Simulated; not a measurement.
# What DFT gives for LaAsO3

```yaml
crystal:
  lattice:
    - [4.02355, 0.00000, 0.00000]
    - [0.00000, 4.02355, 0.00000]
    - [0.00000, 0.00000, 4.02355]
  atoms:
    - { symbol: As, position: [0.50000, 0.50000, 0.50000] }
    - { symbol: O, position: [0.50000, 0.50000, 0.00000] }
    - { symbol: O, position: [0.00000, 0.50000, 0.50000] }
    - { symbol: O, position: [0.50000, 0.00000, 0.50000] }
    - { symbol: La, position: [0.00000, 0.00000, 0.00000] }
```

The numbers come from plane-wave PAW DFT: PBEsol, no spin polarisation, 420 eV, 8×8×8 Γ-centred k points, fermi-dirac occupations (width 0.1 eV). Nothing was relaxed.

Question: What happens at the Fermi level?

Answer: It is a metal, with about 0.77 states/eV a cell as the mean within 0.25 eV of the Fermi level, mostly La d (34 %), La f (27 %) and O p (13 %).

Question: Describe some of the short contacts.

Answer: As–O at 2.01 Å: least valence density 0.69 e/Å³ and ELF 0.40 there. La–O at 2.85 Å: least valence density 0.17 e/Å³ and ELF 0.10 there. These are pseudo-fields; inside the PAW spheres they differ from the all-electron ones.

Question: Is the cell too large or too small?

Answer: The pressure is 2.1 GPa (compression positive), so with the atoms held at these fractions the cell would first expand.

Question: How is the charge shared?

Answer: Bader charges in e: La +2.03, As +1.74, O -1.26. In the mean La gives up most and O takes most.

Origin: a known structure type with other elements, at an estimated volume, so it need not be a known compound. Caveats: f levels without a U or exact exchange are poorly placed.

Cost: the run behind this (5 atoms in its input) took 36 s of wall time on one thread (processor not recorded). The program was a development build.
